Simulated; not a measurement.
AlCo (Cmcm), relaxed with r²SCAN (plane waves, PAW): a = 2.672 Å, b = 9.391 Å, c = 3.981 Å, α = 90.00°, β = 90.00°, γ = 90.00°.

```
Quantity                                                                       Result
---------------------------  --------------------------------------------------------
ΔH_f (eV/atom)                                                                  -0.17
spin order and moments (μB)  ferromagnetic; net 0.61 per atom; largest site about 1.4
```

**Question.** The same phase is relaxed and computed with PBEsol in the same code. What are the cell and these values now?

**Answer.** a = 2.6655 Å, b = 9.2045 Å, c = 3.9219 Å, α = β = γ = 90.00°.

* **ΔH_f (eV/atom)**: -0.28
* **spin order and moments (μB)**: ferromagnetic; net 0.19 per atom; largest site about 0.4

Spin orders computed, not proven ground states: AlCo, Cmcm (Al on 4c, Co on 4c) with r²SCAN ferromagnetic; AlCo, Cmcm (Al on 4c, Co on 4c) with PBEsol ferromagnetic. Typed or built starts, not in the databases checked: AlCo, Cmcm (Al on 4c, Co on 4c). All cells were relaxed under the symmetry of their starts (and spin orders); stability against distortions was not tested throughout.

Potentials: the later of the program's two PAW sets.

The program is a plane-wave DFT code.

Formation energies count from the lowest solids of the elements computed at the same level, not from gases.
